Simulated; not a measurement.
# Taking Li out of Li2MnN2

Theory: DFT PBE+D3(BJ), scalar-relativistic, plane waves, PAW.

Cutoff 420 eV; k points 12×12×6 on the computed 5-atom cell (Γ-centred); Gaussian smearing, width 0.02 eV; collinear spin from starting moments 0 0 2.82 0 0 μB for the host; each changed cell takes a mesh and smearing chosen by its own gap and starts from the host's moments or customary ones, or runs without spin. Cells and atoms are relaxed to the nearest stationary point that keeps the symmetry of their start (forces under 0.02 to 0.04 eV/Å, stress under 0.1 to 0.2 GPa); energies are at zero smearing, without zero-point or thermal terms.

Relaxed Li2MnN2 (gap on the mesh 0.35 eV, moment 3.0 μB a cell):

```yaml
crystal:
  lattice:
    - [2.98979, 0.00000, 0.00000]
    - [-1.49490, 2.58924, 0.00000]
    - [0.00000, 0.00000, 5.19431]
  atoms:
    - { symbol: Li, position: [0.66667, 0.33333, 0.36332] }
    - { symbol: Li, position: [0.33333, 0.66667, 0.63668] }
    - { symbol: Mn, position: [0.00000, 0.00000, 0.00000] }
    - { symbol: N, position: [0.66667, 0.33333, 0.79307] }
    - { symbol: N, position: [0.33333, 0.66667, 0.20693] }
```

Cases, by atom numbers of the cell above: (1) atoms 1, 2 removed; (2) atom 1 removed.

**Question.** Give for each case the energy to move one Li into Li metal, the mean voltage and the change of the cell.

**Answer.**
```json
{"case": "1", "formula": "MnN2", "energy per Li (eV)": "2.53", "mean voltage against Li (V)": "2.53", "ΔV (%)": "-30.9", "principal strains (%)": "-7.1 -7.1 -20.0", "space group": "P-3m1", "gap (eV)": "0", "moment (μB/cell)": "1.3"}
{"case": "2", "formula": "LiMnN2", "energy per Li (eV)": "1.73", "mean voltage against Li (V)": "1.73", "ΔV (%)": "-9.6", "principal strains (%)": "+0.1 -5.0 -5.0", "space group": "P3m1", "gap (eV)": "0", "moment (μB/cell)": "2.0"}
```

Step by step, from the lower of at most two arrangements at each filling: 1.00 → 0.50 costs 1.73 eV per Li (1.73 V); 0.50 → 0.00 costs 3.33 eV per Li (3.33 V).

Emptied cells are the nearest stationary points that keep their symmetry and need not be the stable phases of those compositions. Voltages count 1 electron per Li.

The cell holds one magnetic atom, so it can only be ferromagnetic; an antiferromagnetic order may lie lower.

Cost: 3 runs of about 2.7 core-minutes in all, on Intel Xeon Platinum 8488C (Sapphire Rapids) (shared hosts).